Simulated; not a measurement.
Here is the system:

BaMoO$_{3}$:
```xyz
5
Lattice="4.0598 0.0000 0.0000 0.0000 4.0598 0.0000 0.0000 0.0000 4.0598" Properties=species:S:1:pos:R:3 pbc="T T T"
Ba     2.0299     2.0299     2.0299
Mo     0.0000     0.0000     0.0000
O      0.0000     2.0299     0.0000
O      2.0299     0.0000     0.0000
O      0.0000     0.0000     2.0299
```

This is the PBE-relaxed structure.

**Question.** All from PBE in a plane-wave PAW code, unless another level is named. Predict the electronic character.

**Answer.** metallic (no gap).

**Question.** And the formation energy from the elements (no fitted shifts)?

**Answer.** -2.37 eV/atom.

**Question.** Next, the density of states at the Fermi level?

**Answer.** 0.41 states/eV per atom (mean over ±0.08 eV).

**Question.** Give the gap with spin–orbit coupling.

**Answer.** none (metallic).

Space group Pm-3m (cubic perovskite). The first step of the workflow began from a Materials Project structure, measured or hypothetical; the Crystallography Open Database copy checked does not list it. Whether it is the stable phase at ambient conditions was not checked. The cell was relaxed with PBE under the symmetry of its start; of distortions, only those at the zone centre were tested. The run is not spin-polarised. No Hubbard U is applied. The references are the lowest solids computed at this level, not always the standard phases (solids in place of the gases). Spin–orbit coupling is left out wherever it is not named.

Potentials: the later of the program's two PAW sets.
